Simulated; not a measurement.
# Is this RbPrSn stable against decomposition?

Theory: DFT PBE, scalar-relativistic, plane waves, PAW, and for the lanthanide a 4f-in-core norm-conserving potential. Settings: cutoff 660 eV, Γ-centred meshes spaced at most about 0.3 Å⁻¹, and about 0.25 Å⁻¹ or finer for metals (2π included), Gaussian smearing. No spin polarisation.

Formation energies are uncorrected and refer to the elements' standard structures at the same level. The references include grey tin.

Temperature and zero-point effects are left out.

The competitors are the elements and 9 reference phases of this chemical system (from databases or known types, among them Pr2Sn3, Pr3Sn, Pr5Sn3, Pr5Sn4, PrSn2, PrSn3, Rb3Sn, RbSn), relaxed at the same level; other known phases may be missing.

The candidate was reached from: LaSiRu type (P4/nmm).

```
Rb Pr Sn
1.0
     4.76698    0.00000    0.00000
     0.00000    4.76698    0.00000
     0.00000    0.00000    9.80245
Rb Pr Sn
2 2 2
Cartesian
  0.0000 0.0000 0.0000
  2.3835 2.3835 0.0000
  2.3835 0.0000 6.0997
  0.0000 2.3835 3.7027
  2.3835 0.0000 2.9441
  0.0000 2.3835 6.8583
```

Q: Where does it stand against these competitors?

A: Not stable. Its formation energy is -0.225 eV/atom. The lowest competing mixture at this composition is this:

| phase | space group | source | share of atoms | ΔE_f (eV/atom) |
| --- | --- | --- | --- | --- |
| Rb | - | element | 0.3333 | -0.0019 |
| Pr2Sn3 | P-1 (No. 2) | Materials Project | 0.2381 | -0.707 |
| Pr5Sn4 | Pnma (No. 62) | Materials Project | 0.4286 | -0.755 |

The lowest database cell of Rb (-0.0019) lies slightly below the reference, hence the non-zero entry.

The mixture lies at -0.493 eV/atom, and the candidate lies 0.27 eV/atom above it. The candidate matches no cell in the subsets of the Crystallography Open Database and the Materials Project at hand. A phase this far over the hull is unlikely to be made.

The lanthanide is trivalent by construction, without f bands, f moments or other valences. The reference runs of the other elements, and any phases without the lanthanide, used 420 eV, which shifts energies against them by under 10 meV/atom. The lanthanide's reference is the lowest of its hcp, dhcp and fcc cells.
